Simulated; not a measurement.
A slice through La₃Ni₂O₇ in its tetragonal form (space group I4/mmm). The slice is one period of a (001) plane (indices of the conventional cell) through atoms, with edges u (3.79 Å) and v (3.79 Å, at 90° to u); positions are given as fractions (u, v).

Computed with PBEsol (plane waves to 420 eV, PAW, scalar-relativistic). k mesh 12×12×12. Inside the PAW spheres the values are not all-electron values, and peaks at nuclei hang on which shells count as valence. La3Ni2O7 is run without spin polarisation and with no Hubbard U. La3Ni2O7 is orthorhombic at ambient pressure, and the tetragonal form is reported under high pressure. Here the tetragonal form was relaxed at zero pressure with its symmetry unable to fall.

```
|666543335689998653334566|
|665443234678887643234456|
|554432223566766532223445|
|444322222345554322222344|
|333221112233333221112233|
|222111112223332221111122|
|111111112233333221111111|
|000001122344444322110000|
|000001123445554432110000|
|000001234456665443210000|
|000001234566666543210000|
|000001234566666543210000|
|000001234566666543210000|
|000001234456665443210000|
|000001123445554432110000|
|000001122344444322110000|
|111111112233333221111111|
|222111112223332221111122|
|333221112233333221112233|
|444322222345554322222344|
|554432223566766532223445|
|665443234678887643234456|
|666543335689998653334566|
|666543335789998753334566|
```
Scale: ten equal steps from -1.08 (start of '0') to 1.78 (end of '9'), in the order '0123456789'. Values: log₁₀ of the valence density in e/Å³. The map has 24 points along u (one character each, u = 0 at the left) and 24 along v (v = 0 in the bottom row). The scale is logarithmic, as a density can span decades between atoms and voids.

Problem. Where are the atoms on this slice, and which are they?

Solution. Ni at (0.50, 0.00); O at (0.50, 0.50); O at (0.00, 0.00).
